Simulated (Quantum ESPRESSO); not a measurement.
# BaReH₉ (P6₃/mmc) under strain

```
BaReH9
1.0
    5.22524     0.00000     0.00000
   -2.61262     4.52519     0.00000
    0.00000     0.00000     9.69047
Ba Re H
2 2 18
Cartesian
  0.00000   0.00000   4.84523
  0.00000   0.00000   0.00000
  2.61262   1.50840   7.26785
  0.00000   3.01679   2.42262
  2.61262   0.29480   8.47300
  0.00000   4.23039   1.21747
  1.05101   2.40999   3.62776
  1.56161   2.11520   6.06271
  3.66363   2.11520   8.47300
 -1.05101   2.40999   1.21747
  0.00000   4.23039   3.62776
  2.61262   0.29480   6.06271
  1.56161   2.11520   8.47300
  1.05101   2.40999   1.21747
 -1.05101   2.40999   3.62776
  3.66363   2.11520   6.06271
  1.16365   0.67183   7.26785
  1.44897   3.85336   2.42262
  0.00000   1.34366   2.42262
  2.61262   3.18153   7.26785
  4.06159   0.67183   7.26785
 -1.44897   3.85336   2.42262
```
The cell was made here from a computed Materials Project entry: atoms relaxed in the unchanged cell (PBE without dispersion, pw.x of a modified build of Quantum ESPRESSO, symmetry kept). The parent is BaReH9 in P6₃/mmc; whether this form has been observed was not checked. Stability against distortions was not tested. The run has no spin polarisation.

The last row's change in full: strained by +2 % along the unique axis and by -1 % across it, atoms relaxed (PBE, pw.x of Quantum ESPRESSO); the other rows go along the same path.

Method: field gradients by the PAW reconstruction of the field gradient on a scalar-relativistic PBE ground state (Quantum ESPRESSO, JTH datasets), 30 Ha, k-mesh 5×5×3 through Γ. Values are those of the named site's first atom. Cores are frozen. Against all-electron runs on small test molecules, this scheme's |Vzz| missed by −3 to +1 % on H. Ba, Re had no test against all-electron runs. Spin–orbit coupling is left out, a limit on Ba, Re.

Unchanged cell: Vzz Ba (a.u.) = -0.312, Vzz Re (a.u.) = 0.359.

**Question.** How do these values move along the path (axial strain (%): -2, +2)?

**Answer.** 
```json
[
 {"axial strain (%)": "-2", "Vzz Ba (a.u.)": "-0.282", "Vzz Re (a.u.)": "0.214"},
 {"axial strain (%)": "0", "Vzz Ba (a.u.)": "-0.312", "Vzz Re (a.u.)": "0.359"},
 {"axial strain (%)": "+2", "Vzz Ba (a.u.)": "-0.340", "Vzz Re (a.u.)": "0.508"}
]
```
